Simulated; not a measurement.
**CuF2: relaxation**

The command:

```bash
dft run input.yaml --threads 2 --pin off --max-ram 4096MiB --backend cpu --events-out ev --progress --plain --runs-dir out
```

input.yaml:

```yaml
crystal:
  lattice:
    - [4.83580638, 0.0, 0.0]
    - [0.0, 4.83580638, 0.0]
    - [0.0, 0.0, 3.17882543]
  atoms:
    - { symbol: Cu, position: [0.0, 0.0, 0.0], spin: 1.0 }
    - { symbol: Cu, position: [0.5, 0.5, 0.5], spin: -1.0 }
    - { symbol: F, position: [0.304, 0.304, 0.0] }
    - { symbol: F, position: [0.696, 0.696, 0.0] }
    - { symbol: F, position: [0.804, 0.196, 0.5] }
    - { symbol: F, position: [0.196, 0.804, 0.5] }
kpoints:
  mp_grid: { grid: [5, 5, 7], shift: [0, 0, 0] }
magnetization:
  spin_polarized: true
scf:
  occupations: { method: fermi_dirac }
  lower_state_search: "off"
hamiltonian:
  pseudopotentials: { kind: paw }
  xc: r2scan
  hubbard:
    projectors: all-electron-ortho-atomic
    sites: [{ species: Cu, l: d, u_eff: 5.34 }]
basis:
  ecutwfc: 500
  fft_grid_basis: typed
relax:
  max_steps: 80
  cell: { p_target: 0.0 }
output:
  forces: true
  stress: true
  eigenvalues: true
  bader: true
  populations: true
  elf: true
  write_potential: true
  volumetric_format: npy
  dos:
    e_range: [-12, 8]
    de: 0.05
    projected: { site_lists: { Cu: [Cu], F: [F] } }
  write_density: true
checkpoint:
  read: saved_state
```

Origin of the cell: a known structure type with other elements, at an estimated volume, so it need not be a known compound.

The smearing width isn't typed, so it takes its default of 0.1 eV.

The saved state is a converged single point of the same cell, with its larger moments on Cu1 up, Cu2 down.

Steps («new basis» is an SCF on plane waves selected anew at the same cell):

| step | ΔF (meV/atom) | max force component (eV/Å) | P (GPa) | volume (Å³) | SCF iterations | step was |
| --- | --- | --- | --- | --- | --- | --- |
| 1 | 0.0 | 0.555 | -9.24 | 74.34 | 12 | accepted |
| 2 | -51.0 | 0.542 | -5.25 | 70.48 | 12 | accepted |
| 3 | -80.4 | 0.411 | 5.69 | 64.97 | 13 | accepted |
| 4 | -90.1 | 0.111 | -1.34 | 67.78 | 11 | accepted |
| 5 | -91.7 | 0.003 | 0.01 | 67.14 | 8 | accepted |
| 6 | -91.7 | 0.004 | 0.03 | 67.13 | 7 | accepted |
| 7 | -91.7 | 0.000 | 0.00 | 67.13 | 7 | accepted |
| 8 | -90.1 | 0.000 | 0.02 | 67.13 | 11 | new basis |

The starting structure.

Space group P4_2/mnm (No. 136); the run's cell has a = 4.836 Å, b = 4.836 Å, c = 3.179 Å, α = 90.00°, β = 90.00°, γ = 90.00°. Shortest distances: Cu–F 2.08 Å, F–F 2.68 Å, Cu–Cu 3.18 Å.

After:

Space group P4_2/mnm (No. 136); the run's cell has a = 4.528 Å, b = 4.528 Å, c = 3.274 Å, α = 90.00°, β = 90.00°, γ = 90.00°. Shortest distances: Cu–F 1.88 Å, F–F 2.63 Å, Cu–Cu 3.27 Å.

```
CELL_PARAMETERS angstrom
4.52779 0.00000 0.00000
0.00000 4.52779 0.00000
0.00000 0.00000 3.27446
ATOMIC_POSITIONS crystal
Cu 0.00000 0.00000 0.00000
Cu 0.50000 0.50000 0.50000
F 0.29425 0.29425 0.00000
F 0.70575 0.70575 0.00000
F 0.79425 0.20575 0.50000
F 0.20575 0.79425 0.50000
```

```yaml
Free_energy_lowered_by: 90.1 meV/atom
Volume_change: -9.70 %
Final_pressure: 0.02 GPa
Relaxation_steps_listed: 8
Site_moments_at_the_end_small_spheres_which_read_low: Cu1 +0.8, Cu2 -0.8 μB
Total_moment: 0.00 μB
```

Caveats: the magnetic state was chosen at the start cell and may not be the lowest after relaxing; the relaxation held the start's symmetry, so the end may be a saddle point.

Time: 3.2 min on 2 threads of AMD EPYC 7R43 64-Core Processor (Zen 3), on a shared host, peak memory 0.8 GiB, from a saved density.
